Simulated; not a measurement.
NaF:
Space group P6₃/mmc (No. 194); a = b = 3.868 Å, c = 4.552 Å, α = β = 90.00°, γ = 120.00°

```csv
atom,site,symmetry,x,y,z
Na,2d,-6m2,0.6667,0.3333,0.2500
F,2c,-6m2,0.3333,0.6667,0.2500
```

Relaxed at zero pressure with r²SCAN (plane waves, PAW).

Task: The volume is raised by 3 % and shape and atoms relax at that volume. What pressure results, and how do the axes share the change?

Result: -1.2 GPa; a 1.1 %, b 1.1 %, c 0.8 %; the energy rises by 2 meV/atom.

Task: The gap sampled on the k-mesh is 6.33 eV before. And after?

Result: 6.24 eV.

The new cell follows from the axis changes above, and symmetry fixes the atoms' coordinates.

Result: 
Space group P6₃/mmc (No. 194); a = 3.911 Å, b = 3.911 Å, c = 4.588 Å, α = 90.00°, β = 90.00°, γ = 120.00°

```json
[
 {"atom": "Na", "site": "2d", "symmetry": "-6m2", "x": "0.6667", "y": "0.3333", "z": "0.2500"},
 {"atom": "F", "site": "2c", "symmetry": "-6m2", "x": "0.3333", "y": "0.6667", "z": "0.2500"}
]
```

The phase is kept; no other phase was compared at this pressure.

Space group P6_3/mmc. The start of the workflow was typed in or built on a structure type; neither database checked (COD, Materials Project) lists it. It is not the phase usual at ambient conditions (space group No. 225). Symmetry was held in the r²SCAN relaxation; whether a distortion lowers the energy is not shown.

Potentials: the later of the program's two PAW sets.
